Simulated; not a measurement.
AlCo:
```yaml
crystal:
  lattice:
    - [2.82239, 0.00000, 0.00000]
    - [0.00000, 2.82239, 0.00000]
    - [0.00000, 0.00000, 2.82239]
  atoms:
    - { symbol: Co, position: [0.00000, 0.00000, 0.00000] }
    - { symbol: Al, position: [0.50000, 0.50000, 0.50000] }
```

Relaxed with PBEsol.

### Question
Decompose the optical modes at the zone centre into irreducible representations, and say which are infrared and Raman allowed.

### Answer
Point group m-3m: Γ_opt = T1u. Infrared: T1u. Raman: none.

### Question
Assign frequencies (DFPT, DFT-PBEsol with PAW potentials).

### Answer
T1u 340 cm⁻¹.

Space group Pm-3m (CsCl type). The cell was relaxed with PBEsol under the symmetry of its start. The workflow began spin-polarised and lost its moments. As this level gives no gap, phonon frequencies hold no LO–TO term and depend on the k-mesh and smearing (Fermi–Dirac, 0.1 eV here).

Potentials: the earlier of the program's two PAW sets. The files were generated under PBE; for other functionals the program regenerates the frozen cores, and for LDA and PBEsol the local potential too.
